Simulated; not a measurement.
Values for one crystal, relaxed and computed with DFT-PBEsol with PAW potentials; other levels are named.

- Volume per atom = 14.15 Å³
- Band gap = 2.91 eV (indirect)
- Mechanical stability = stable (all eigenvalues of C positive)
- Smallest direct gap on the standard path = 5.55 eV
- Formation energy from the elements (no fitted shifts) = -106 kJ/mol of atoms
- Debye temperature from the elastic constants = 715 K
- Electron effective mass = 0.28, 0.28, 0.80 mₑ (principal values)

### Question
Pick the material that matches.
A) BN, zinc blende
B) GaN, zinc blende
C) ZnSe, zinc blende
D) BeS, zinc blende

### Answer
D, BeS, zinc blende

Space group F-43m (zinc blende). The cell was relaxed with PBEsol under the symmetry of its start. The references are the lowest solids computed at this level, not always the standard phases.

Potentials: the earlier of the program's two PAW sets. The files were generated under PBE; for other functionals the program regenerates the frozen cores, and for LDA and PBEsol the local potential too.
